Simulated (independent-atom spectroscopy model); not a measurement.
## Electron backscattering and penetration of LaCr₂Si₂C

Material: LaCr₂Si₂C, density 5.749 g/cm³ (from a DFT-relaxed cell). Simulated by single-scattering Monte Carlo in a thick homogeneous target (6000 tracks per energy, so values carry statistical noise): Dirac partial-wave elastic cross sections of free atoms and continuous slowing down by the Joy-Luo formula, without straggling or secondary electrons. Tracks are followed down to 3 % of the beam energy or 100 eV, whichever is larger.

Input settings:

```yaml
task: "sem"
elements: ["La", "Cr", "Si", "C"]
counts: [1, 2, 2, 1]
density: 5.749   # g/cm^3
beam_energy: [3, 20, 30]   # keV
tilt: 0   # deg
```

Beam tilt 0° from the normal.

```
beam (keV)  backscatter coefficient  mean exit energy / beam energy  depth holding 99 % of tracks (nm)  median deposition depth (nm)  radius holding 90 % of exits (nm)
         3                     0.30                            0.69                                 80                            25                                 40
        20                     0.31                            0.69                               1600                           500                                900
        30                     0.31                            0.69                               3100                           980                               1800
```

Run: 1.6 s of CPU time on 1 thread of Intel(R) Xeon(R) Processor @ 2.60GHz (shared host), peak memory 0.87 GiB.
